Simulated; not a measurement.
A run. Input:

Input:
```yaml
crystal:
  lattice:
    - [3.1376378626, 0.0, 0.0]
    - [-1.5688189313, 2.7172740969, 0.0]
    - [0.0, 0.0, 4.9882673109]
  atoms:
    - { symbol: Nb, position: [0.6666666667, 0.3333333333, 0.7503640132] }
    - { symbol: Nb, position: [0.3333333333, 0.6666666667, 0.2496359868] }
    - { symbol: C, position: [0.0, 0.0, 0.0] }
kpoints:
  mp_grid: { grid: [15, 15, 8] }
basis: { xc_grid: 2 }
hamiltonian:
  xc: pbe
  pseudopotentials: { kind: paw }
scf:
  occupations: { method: gaussian, width: 0.05 }
checkpoint: { read: metal.run }
output: { bader: true, populations: true }
```

Output (shortened):

```
Pseudopotentials: kind: paw
Pseudopotential: Nb, paw, valence charge 13
Pseudopotential: C, paw, valence charge 4
Functional definition: PBE
Crystal: 3 atoms, lattice volume = 42.529 Å³
Basis set: ecut = 420 eV, 833 PW (Γ), exchange–correlation on 48×48×72 points (8 copies of the dense FFT grid, shifted against one another)
Bands: 23, of which v1, the nominal top of the filled ones, is band 15 counted from 1 (14 counted from 0)
Symmetry: 12 space group operations
Space group: P-3m1 (ITA 164), of the structure as read, at distance tolerance 3.5e-5 Å
k-points: 192 of 1800
Initial density: read from a saved state, or passed on in memory by an earlier SCF of this step, an earlier step, the calling program or the single point that …
Stability of the state it starts from, as read at its close in the unpolarized treatment …
Initial wavefunctions: pseudopotential atomic-orbital guess
Eigensolver: davidson
Functional: x = pbe(κ = 0.804, μ = 0.2195149727645171), c = pbe(β = 0.06672455060314922)
iter 1 solved again at ethr=7.83e-8 eV; its pass at ethr=3.10e-3 eV (dr2=2.35e-5 eV) is discarded
SCF iter   1: F=—  HF=-9357.016807 eV  |F-HF|=—  |Δ(HF+E_count)|=         —  Δρ=8.75e-7  dr2=4.73e-10  ethr=7.83e-8  ⟨swp⟩=2.9  Hψ=29995  notcnv=0
all-band conjugate gradients solve this SCF's bands
preconditioner: auto → Kerker (q_TF=auto, 2.574 Å⁻¹)
SCF iter   2: F=-9357.016807 eV  HF=-9357.016807 eV  |F-HF|=6.55e-11  |Δ(HF+E_count)|=  3.09e-10  Δρ=3.67e-7  dr2=8.03e-11  ethr=1.58e-12  ⟨swp⟩=5.5  Hψ=14269  notcnv=0
SCF 1 converged in 2 iterations: F = -9357.016807 eV  dr2 = 8.03e-11
SCF converged after 2 iterations
Free energy (F): -9357.016807 eV
Harris-Foulkes:  -9357.016807 eV  (|F-HF|=6.55e-11)
Internal energy: -9357.014983 eV  (E = F + TS)
E sigma→0 (E₀):  -9357.015895 eV
Entropy (-TS):   -0.001825 eV (-0.608 meV/atom)
Fermi energy:    16.918182 eV
--- Per-component energies (eV) ---
  E_band       = -137.371058
  E_kinetic    = 876.360751
  E_local      = -1519.674811  (includes V_loc(G=0)·N_el)
  E_nonlocal   = 262.075921
  E_hartree    = 475.007102
  E_xc         = -400.148628
  E_vxc        = -486.798230  (∫ρ·V_xc dr)
  E_paw        = -6244.182312  (= ΣΔE_a)
  E_vpaw       = -219.349057  (= ΣTr[D̂ρ^β])
  E_aug_tail   = 0.000018  (compensation charges beyond the density's cutoff)
  E_ewald      = -2806.453024
  E_smearing   = -0.001825  (= −TS)
  E_closure    = 0.000000  (closes the sum)
  Σ components = -9357.016807   (vs F -9357.016807, Δ=0.00e0)
  [band-id]    e_kinetic+e_local+e_nonlocal+2·e_hartree+e_vxc+e_vpaw+e_augmentation_tail = -137.371203   (vs E_band -137.371058, Δ=-1.45e-4)
--- Band table (eV; the first three rows and the last of 192) ---
  k-point 0: bands = ["-37.9800", "-37.8427", "-14.5018", "-13.7496", "-13.7496", "-13.6350", "-13.6350", "-13.5560", "5.2840", "11.2103", "13.5681", "13.5681", "15.0110", "16.8496", "17.2603", "17.2603", "17.7542", "17.7542", "18.9443", "18.9443", "19.7847", "24.4586", "24.4586"]
  k-point 1: bands = ["-37.9749", "-37.8480", "-14.4686", "-13.7453", "-13.7453", "-13.6394", "-13.6394", "-13.5936", "5.3294", "11.1592", "13.5327", "13.5327", "15.0459", "16.7102", "17.1371", "17.1371", "17.8961", "17.8961", "19.1291", "19.1291", "19.9993", "24.1784", "24.1800"]
  k-point 2: bands = ["-37.9603", "-37.8629", "-14.3738", "-13.7329", "-13.7329", "-13.6990", "-13.6519", "-13.6519", "5.4425", "11.0280", "13.4531", "13.4531", "15.1594", "16.4024", "16.8855", "16.8855", "18.3175", "18.3175", "19.4831", "19.4831", "20.4684", "23.4316", "23.5122"]
  k-point 191: bands = ["-37.8278", "-37.8278", "-14.3000", "-14.3000", "-14.1940", "-14.1186", "-13.7150", "-13.7150", "6.4303", "12.0407", "12.0407", "13.2917", "15.6768", "16.1556", "16.1556", "17.8990", "18.9504", "18.9504", "21.3886", "21.3886", "23.4552", "23.5115", "25.1604"]
  band table: 23 of 23 bands, residual norms ≤ 1.0e-3 eV
--- Löwdin populations: 3 sites ---
  site symbol       q [e]
     0     Nb     12.6234
     1     Nb     12.6234
     2      C      4.6088
  spilling = 0.004811 (of n_electrons = 30.000000)
--- Bader charges: 3 sites ---
  site symbol  charge [e]  shift [e]
     0     Nb      0.8908     0.0007
     1     Nb      0.8908     0.0007
     2      C     -1.7817     0.0013
  shift: an alarm, by how much a part of what the PAW files miss would move the charge. Where it is large, compare
  with a run on PAW files of another source; a small one proves nothing
  estimated error of the sums over rays = 4.1e-4 e
```

Cost: around 22 core-seconds (rough) on shared cores.

The first step of the workflow began from a Materials Project structure, measured or hypothetical; the Crystallography Open Database copy checked does not list it. Whether it is the stable phase at ambient conditions was not checked. The cell was relaxed with PBE under the symmetry of its start; of distortions, only those at the zone centre were tested. No spin polarisation was allowed. Scalar-relativistic: spin–orbit coupling is off unless named, which matters more the heavier the elements.

Potentials: the later of the program's two PAW sets.

The program is a plane-wave DFT code.
